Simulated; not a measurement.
ZrO2 in space group P4_2/nmc (No. 137; Zr on 2a, O on 4d) at seven volumes, the unnamed program at the r²SCAN level (PAW), shape and atoms relaxed at each. One row is withheld.

```json
[
 {"V (Å³/atom)": "10.286", "P (GPa)": "22.16", "gap on the k-mesh (eV)": "4.58"},
 {"V (Å³/atom)": "10.625", "P (GPa)": "13.34", "gap on the k-mesh (eV)": "4.62"},
 {"V (Å³/atom)": "10.964", "P (GPa)": "?", "gap on the k-mesh (eV)": "?"},
 {"V (Å³/atom)": "11.303", "P (GPa)": "0.00", "gap on the k-mesh (eV)": "4.61"},
 {"V (Å³/atom)": "11.643", "P (GPa)": "-4.90", "gap on the k-mesh (eV)": "4.58"},
 {"V (Å³/atom)": "11.982", "P (GPa)": "-8.82", "gap on the k-mesh (eV)": "4.56"},
 {"V (Å³/atom)": "12.321", "P (GPa)": "-11.87", "gap on the k-mesh (eV)": "4.55"}
]
```

Task: Fit the shown pressures and predict the withheld one.

Result: P = (3/2)B₀(x^(7/2) − x^(5/2))[1 + (3/4)(B′ − 4)(x − 1)] with x = (V₀/V)^(2/3). Least squares on the six rows gives V₀ = 11.303 Å³/atom, B₀ = 179 GPa, B′ = 5.90. At V = 10.964, x = 1.0205 and P = 5.96 GPa. The run itself gave 6.02 GPa.

Task: Do the same for the gap.

Result: A parabola in y = ln(V/V₀) gives E_g = 4.60 + (-0.3)y + (-5)y² eV; at y = -0.0305 that is 4.61 eV. The run gave 4.64 eV.

This is a known high-temperature phase of the composition, computed here at zero temperature. The cell was relaxed with r²SCAN under the symmetry of its start; whether a distortion lowers the energy is not shown. No spin polarisation was allowed. Spin–orbit coupling is left out wherever it is not named.

Potentials: the earlier of the program's two PAW sets. The files were generated under PBE; for other functionals the program regenerates the frozen cores, and for LDA and PBEsol the local potential too.
